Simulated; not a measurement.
VO2:
```
VO2
1.0
    4.53540     0.00000     0.00000
    0.00000     4.53540     0.00000
    0.00000     0.00000     2.80320
V O
2 4
Direct
  0.50000   0.50000   0.00000
  0.00000   0.00000   0.50000
  0.70106   0.70106   0.50000
  0.29894   0.29894   0.50000
  0.79894   0.20106   0.00000
  0.20106   0.79894   0.00000
```
The run started spin-polarised and ended ferromagnetic.

Relaxed with PBEsol. Special points in fractions of this cell's reciprocal vectors: Γ (0.000, 0.000, 0.000); X (0.000, 0.500, 0.000); M (0.500, 0.500, 0.000); Z (0.000, 0.000, 0.500); R (0.000, 0.500, 0.500); A (0.500, 0.500, 0.500).

Task: List the band energies nearest the Fermi level at these points for PBEsol in a plane-wave PAW code.

Result: In eV from the Fermi level; about four levels below and three above (degenerate sets whole), none deeper than 8.9 eV; points with the same levels are listed once.

```tsv
k	below	above
Γ ↑	-0.89 -0.32 -0.32 -0.28	1.92 2.01 4.15 4.15
X ↑	-2.34 -2.34 -0.36 -0.36	0.35 0.35 1.02 1.02
M ↑	-1.08 -1.08 -0.30 -0.30	1.44 1.44 3.40 3.40
Z ↑	-4.26 -4.26 -3.29 -3.29	0.42 0.42 0.65 0.65
R ↑	-2.67 -2.67 -0.91 -0.91	0.63 0.63 1.35 1.35
A ↑	-3.15 -3.15 -2.35 -2.35	0.07 0.07 0.43 0.43
Γ ↓	-2.20 -2.12 -2.12 -1.59	0.03 0.06 0.71
X ↓	-3.21 -3.21 -2.38 -2.38	0.66 0.66 1.44 1.44
M ↓	-2.86 -2.86 -0.02 -0.02	0.87 0.87 2.27 2.27
Z ↓	-4.15 -4.15 -3.24 -3.24	1.34 1.34 1.77 1.77
R ↓	-3.80 -3.80 -2.74 -2.74	0.17 0.17 1.75 1.75
A ↓	-3.04 -3.04 -2.35 -2.35	0.99 0.99 1.37 1.37
```

Space group P4_2/mnm (rutile). This is a known high-temperature phase of the composition, computed here at zero pressure and temperature. The PBEsol relaxation kept the symmetry of its start; whether a distortion lowers the energy is not shown. The final state is ferromagnetic, chosen from 3 collinear starts compared on coarse meshes (ties went to the first, and starts can fall back to one state), not a proven ground state. No Hubbard U is applied. The compound may be a true metal, but semilocal functionals without U, or a wrong spin order, can also close a gap.

Potentials: the later of the program's two PAW sets.
